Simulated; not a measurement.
## BaMg2P2 (P-3m1) under strain

BaMg2P2 (P-3m1) from a database structure, relaxed with r2SCAN in a PAW code. It is trigonal, P-3m1 (No. 164); a = 4.368 Å, c = 7.606 Å in the conventional setting, 25.13 Å³ an atom. Ba has 6 P at 3.29 Å; Mg has 4 P at 2.62–2.63 Å; P has 4 Mg at 2.62–2.63 Å and 3 Ba at 3.29 Å.

The axes x, y and z are those of this cell:
```
Ba Mg P
1.0
     4.36780    0.00000    0.00000
    -2.18390    3.78262    0.00000
     0.00000    0.00000    7.60630
Ba Mg P
1 2 2
Cartesian
  0.0000 0.0000 0.0000
  2.1839 1.2609 2.8722
  0.0000 2.5217 4.7341
  2.1839 1.2609 5.4960
  0.0000 2.5217 2.1103
```

Unstrained: With PBE the valence top lies at Γ and the conduction bottom at M, 1.171 eV higher; the smallest vertical gap, at k = (1/2, 0, 0.450), is 1.783 eV. The r2SCAN gap is indirect, 1.486 eV (Γ to M), below the direct gap of 2.107 eV at k = (1/2, 0, 0.450). With HSE06 the valence top lies at Γ and the conduction bottom at M, 1.786 eV higher; the smallest vertical gap, at k = (1/2, 0, 0.450), is 2.492 eV. Meshes: PBE 12×12×4, r2SCAN 12×12×4, HSE06 6×6×2. Strains are changes of length per length. After each strain the atoms were relaxed again with r2SCAN in this cell and within any symmetry left, so distortions that break it or need a larger cell weren't tested; points keep the names that they have in the unstrained zone. Spin-unpolarised throughout; all numbers are computed.

Changes of the least gap in eV (an overlap counts as a negative gap):

| strain | volume change (%) | space group | PBE | r2SCAN | HSE06 | energy rise, r2SCAN (meV/atom) |
| --- | --- | --- | --- | --- | --- | --- |
| isotropic +0.44 % on every length | +1.3 | P-3m1 | +0.009 | +0.007 | +0.008 | 0.7 |
| epitaxial -3.68 % in the xy plane, free normal strain +1.88 % | -5.5 | P-3m1 | -0.160 | -0.172 | -0.158 | 27.7 |
| isotropic -5.46 % on every length | -15.5 | P-3m1 | -0.185 | -0.187 | -0.173 | 137.3 |

Isotropic +0.44 % on every length. HSE06: the gap goes from 1.786 to 1.794 eV (+0.008 eV). Stress change with r2SCAN, compression positive: xx -0.69, yy -0.69, zz -0.72 GPa. For HSE06, dE_g/d ln V = 0.6 eV over this step.

Epitaxial -3.68 % in the xy plane, free normal strain +1.88 %. HSE06: the gap goes from 1.786 to 1.628 eV (-0.158 eV). Stress change with r2SCAN, compression positive: xx +5.11, yy +5.11, zz +0.03 GPa.

Isotropic -5.46 % on every length. HSE06: the gap goes from 1.786 to 1.613 eV (-0.173 eV); with r2SCAN the top three valence levels at Γ, grouped 2+1 from the top over 51 meV, become 1+2 over 21 meV. Stress change with r2SCAN, compression positive: xx +12.89, yy +12.89, zz +13.30 GPa. For HSE06, dE_g/d ln V = 1.0 eV over this step.

The runs are scalar-relativistic, without spin-orbit coupling.

Coordinates of k points refer to the reciprocal vectors of the primitive cell of the runs.

The meshes of the hybrids are coarse, so their gaps aren't converged to the digits shown.

The splittings at Γ are without spin-orbit coupling, which regroups them where it is of like size.

Wall times with 5 atoms in the input: PBE single point (4 runs), 5.7 to 7.7 s each; r2SCAN single point (4 runs), 13 to 14 s each; HSE06 single point (4 runs), 88 s to 2 min each. They ran on 4 threads of Arm Neoverse V1. Launch command: `dft run input.yaml --threads 4 --pin off --max-ram 4608MiB --backend cpu --events-out ev --progress --plain --runs-dir out`. Each time covers all that its run computed. The hosts were shared, so the times are rough. The program was a development build.
